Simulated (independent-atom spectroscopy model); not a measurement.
# Ion backscattering of SrCdAs₂O₇

Material: SrCdAs₂O₇, density 4.831 g/cm³ (from a DFT-relaxed cell). Calculated for a thin film: kinematic factor at the mean atomic weight, Rutherford cross section in the laboratory frame with L'Ecuyer screening, area = atoms × cross section. Energy loss, isotope splitting and nuclear resonances are left out, resolution is ideal, and atoms about as light as the ion give no peak.

Conditions: 2 MeV ⁴He ions, scattering angle 165°.

| energy (keV) | assignment | relative intensity | kinematic factor | cross section (b/sr) |
| --- | --- | --- | --- | --- |
| 732 | O | 17.3 | 0.3659 | 0.0757 |
| 1621 | As | 94.6 | 0.8104 | 1.44 |
| 1671 | Sr | 62.7 | 0.8355 | 1.92 |
| 1739 | Cd | 100.0 | 0.8693 | 3.06 |
